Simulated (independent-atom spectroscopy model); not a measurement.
# Li₃FeNi₄O₈: ion backscattering

Material: Li₃FeNi₄O₈, density 5.058 g/cm³ (from a DFT-relaxed cell). Calculated for a thin film: kinematic factor at the mean atomic weight, Rutherford cross section in the laboratory frame with L'Ecuyer screening, area = atoms × cross section. Energy loss, isotope splitting and nuclear resonances are left out, resolution is ideal, and atoms about as light as the ion give no peak.

Conditions: 2.3 MeV ⁴He ions, scattering angle 170°.

```csv
energy (keV),assignment,relative intensity,kinematic factor,cross section (b/sr)
169,Li,0.39,0.0733,0.00403
834,O,14.6,0.3625,0.0560
1730,Fe,21.5,0.7520,0.663
1754,Ni,100.0,0.7625,0.770
```
